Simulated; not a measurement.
Problem. Each is relaxed and computed with plane-wave PAW PBE. Which is the only metal?
A) V3Ge, Fm-3m (Ge on 4a, V on 4b, V on 8c)
B) Si3Ge, P-4m2 (Si on 2g, Si on 1a, Ge on 1c)
C) GeSe, Pnma (Ge on 4c, Se on 4c)
D) SiGe, Cm (Pearson symbol mS32)

Solution. A, V3Ge, Fm-3m (Ge on 4a, V on 4b, V on 8c). V3Ge: metal; GeSe: gap 0.86 eV (indirect); SiGe: gap 0.39 eV (direct); Si3Ge: gap 0.39 eV (indirect). Spin orders computed, not proven ground states: V3Ge, Fm-3m (Ge on 4a, V on 4b, V on 8c) ferrimagnetic. Constructed cells (a structure type filled with these elements, in neither database checked): V3Ge, Fm-3m (Ge on 4a, V on 4b, V on 8c). Typed or built starts, not in the databases checked: SiGe, Cm (Pearson symbol mS32); Si3Ge, P-4m2 (Si on 2g, Si on 1a, Ge on 1c). Weakly bound layers, chains or molecules computed without a dispersion correction, so cells and soft constants are ill determined: GeSe, Pnma (Ge on 4c, Se on 4c). All cells were relaxed under the symmetry of their starts (and spin orders); stability against distortions was not tested throughout. Scalar-relativistic: spin–orbit coupling is off unless named, which matters more the heavier the elements.

Potentials: the earlier of the program's two PAW sets.
